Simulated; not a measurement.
TiTe2 (rutile, P4_2/mnm), plane-wave PAW PBE, all energies at zero smearing, with the estimated change up to a 700 eV cutoff added, with one set of potentials and settings (totals compare only within such a set). Cell of 6 atoms (2 Ti, 4 Te): -32923.040 eV.

```json
[
 {"element": "Ti", "reference phase": "P6/mmm, 3 atoms in the cell", "E (eV/atom)": "-2499.6763"},
 {"element": "Te", "reference phase": "P3_221, 3 atoms in the cell", "E (eV/atom)": "-6980.0553"}
]
```

Formation energy per atom, worked out: (-32923.040 − 2×(-2499.6763) − 4×(-6980.0553))/6 = -0.578 eV/atom (-56 kJ per mol of atoms), at 0 K, without zero-point energy or fitted corrections.

The cell is a constructed one: a structure type filled with these elements; neither database checked (COD, Materials Project) lists it. COD files the formula under space group No. 164. Whether it is the stable phase at ambient conditions was not checked. The PBE relaxation kept the symmetry of its start; whether a distortion lowers the energy is not shown. No spin polarisation was allowed. The references are the lowest solids computed at this level, not always the standard phases. Scalar-relativistic: spin–orbit coupling is off unless named, which matters more the heavier the elements.

Potentials: the earlier of the program's two PAW sets.
